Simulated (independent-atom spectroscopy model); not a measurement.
# Simulated characterisation of La₃Se₄

Density 6.543 g/cm³ (from a cell in the Crystallography Open Database); formula mass 733 g/mol; mass fractions La 56.9 %, Se 43.1 %.

**X-ray fluorescence.** Simulated primary fluorescence of a thick homogeneous sample (Sherman equation, xraylib cascade cross sections); no secondary enhancement or detector response. Only a fixed set of main lines is modelled (Kα, Kβ; from Sc Lℓ, Lη, Lα, Lβ1-4,6,15, Lγ1-3; from Gd Mα and Mβ, which are rough), and Siegbahn partners within 80 eV are merged at their weighted mean. Lines under 1 keV or 0.3 % are left out.

Conditions: 12 keV photons, incidence 30°, take-off 60° from the surface.

```
energy (keV)  assignment  relative intensity  depth (μm)
       1.379    Se Lα1,2                0.44        0.34
       4.121       La Lℓ                 3.1         2.3
       4.529       La Lη                 1.5         2.7
       4.649    La Lα1,2               100.0         2.8
       5.042      La Lβ1                65.4         3.3
       5.062      La Lβ4                11.0         3.3
       5.143      La Lβ3                17.4         3.4
       5.212      La Lβ6                 1.1         3.5
       5.384   La Lβ2,15                21.0         3.6
       5.792      La Lγ1                 8.7         2.6
       6.069    La Lγ2,3                 4.7         2.4
```

The depth is the 1/e sampling depth of each line in this geometry.

**Electron-excited X-ray lines.** Simulated for a thin foil from relativistic binary-encounter-Bethe cross sections with tabulated yields, Coster-Kronig feeding and branching; no absorption or detector response. Only a fixed set of main lines is modelled (Kα, Kβ; from Sc Lℓ, Lη, Lα, Lβ1-4,6,15, Lγ1-3; from Gd Mα and Mβ, which are rough), and Siegbahn partners within 80 eV are merged at their weighted mean. Lines under 0.5 % are left out.

Conditions: 200 keV beam, spectrum up to 10 keV.

Peaks as energy (keV) (assignment, relative intensity): 1.204 (Se Lℓ, 4.5), 1.245 (Se Lη, 1.7), 1.379 (Se Lα1,2, 100.0), 1.419 (Se Lβ1, 42.8), 1.490 (Se Lβ3,4, 5.9), 4.121 (La Lℓ, 2.7), 4.529 (La Lη, 0.85), 4.649 (La Lα1,2, 69.1), 5.042 (La Lβ1, 30.6), 5.062 (La Lβ4, 4.7), 5.143 (La Lβ3, 7.2), 5.212 (La Lβ6, 0.61), 5.384 (La Lβ2,15, 11.3), 5.792 (La Lγ1, 5.1), 6.069 (La Lγ2,3, 2.8).

**Photoelectron survey.** Simulated without chemical shifts from Dirac-Slater cross sections, dipole angular factors and TPP-2M paths; analyser transmission is flat. The TPP-2M gap parameter is set to 0, which shortens the paths if the solid is an insulator. Listed are full shells bound by more than 14 eV, with kinetic energy above 150 eV and area above 1 % of the strongest (a doublet is listed only if both partners pass the cuts on binding and kinetic energy, and then whole if its stronger partner passes 1 %); Auger lines and the 2s levels of N, O and F are left out, and shallow levels are bands in real solids.

Conditions: photon energy 1486.7 eV, 60° between source and analyser.

```csv
binding energy (eV),assignment,relative intensity
16.8,La 5p3/2,3.2
19.3,La 5p1/2,1.6
34.3,La 5s,1.6
54.6,Se 3d5/2,11.8
55.5,Se 3d3/2,8.1
102.5,La 4d5/2,24.8
105.3,La 4d3/2,17.2
160.7,Se 3p3/2,25.4
166.5,Se 3p1/2,13.1
196.0,La 4p3/2,18.2
205.8,La 4p1/2,8.7
229.6,Se 3s,12.0
274.7,La 4s,7.2
836.0,La 3d5/2,100.0
853.0,La 3d3/2,67.8
1128.0,La 3p3/2,30.2
1209.0,La 3p1/2,11.6
```

**X-ray optical constants.** Calculated from Henke scattering factors for independent atoms, n = 1 − δ + iβ; rough below about 100 eV and near edges. The attenuation length counts photoabsorption alone, and no critical angle is given where β exceeds 0.3 δ.

```csv
hν (eV),δ,β,attenuation length (μm),critical angle (°)
287,6.302e-03,3.699e-03,0.0929,–
306,5.728e-03,3.198e-03,0.101,–
524.9,2.347e-03,8.806e-04,0.213,–
811,7.468e-04,2.372e-04,0.513,–
1253.6,4.802e-04,2.212e-04,0.356,–
1740,3.113e-04,1.449e-04,0.391,–
5414.7,3.351e-05,2.639e-06,6.90,0.469
17000,3.928e-06,2.295e-07,25.3,0.161
22162.9,2.314e-06,8.521e-08,52.2,0.123
```

The total electron density is 1.65 per Å³.
